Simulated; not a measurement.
GdZn:
```xyz
2
Lattice="3.5835 0.0000 0.0000 0.0000 3.5835 0.0000 0.0000 0.0000 3.5835" Properties=species:S:1:pos:R:3 pbc="T T T"
Gd     0.0000     0.0000     0.0000
Zn     1.7917     1.7917     1.7917
```
Starting moments (μB, in the order of the atoms Gd Zn): 7.7 0.0.

Relaxed with r²SCAN. Special points in fractions of this cell's reciprocal vectors: Γ (0.000, 0.000, 0.000); X (0.000, 0.500, 0.000); M (0.500, 0.500, 0.000); R (0.500, 0.500, 0.500).

Question: List the band energies nearest the Fermi level at these points for r²SCAN in a plane-wave PAW code.

Answer: In eV from the Fermi level; about four levels below and three above (degenerate sets whole), none deeper than 8.9 eV; points with the same levels are listed once.

```tsv
k	below	above
Γ ↑	-5.37 -5.37 -5.37 -5.32 -0.63 -0.63	4.53 4.53 4.53
X ↑	-5.31 -5.31 -5.31 -4.17 -3.87 -0.16	1.28 1.28 4.68
M ↑	-4.34 -0.27 -0.15 -0.15	2.78 2.78 5.84
R ↑	-2.35 -2.35 -2.35 -0.25	5.70 5.70 5.70
Γ ↓	-7.11 -7.11 -7.11 -6.95	0.97 0.97 1.68 1.68 1.68
X ↓	-7.11 -7.10 -3.85 -2.83	1.60 1.66 1.74
M ↓	-7.20 -7.20 -6.97 -4.06	0.30 0.30 1.39
R ↓	-1.74 -1.74 -1.74 -0.94	1.79 1.79 1.79
```

Space group Pm-3m (CsCl type). The workflow started from an entry of the Crystallography Open Database (COD). Whether it is the stable phase at ambient conditions was not checked. The cell was relaxed with r²SCAN under the symmetry of its start; whether a distortion lowers the energy is not shown. The final state is ferromagnetic, chosen from 3 collinear starts compared on coarse meshes (ties went to the first, and starts can fall back to one state), not a proven ground state. The 4f shell is in the valence, and the state reached may lie above the lowest one. Other orbital occupations within this spin state were not tried. No Hubbard U is applied. Spin–orbit coupling is left out wherever it is not named.

Potentials: the later of the program's two PAW sets.
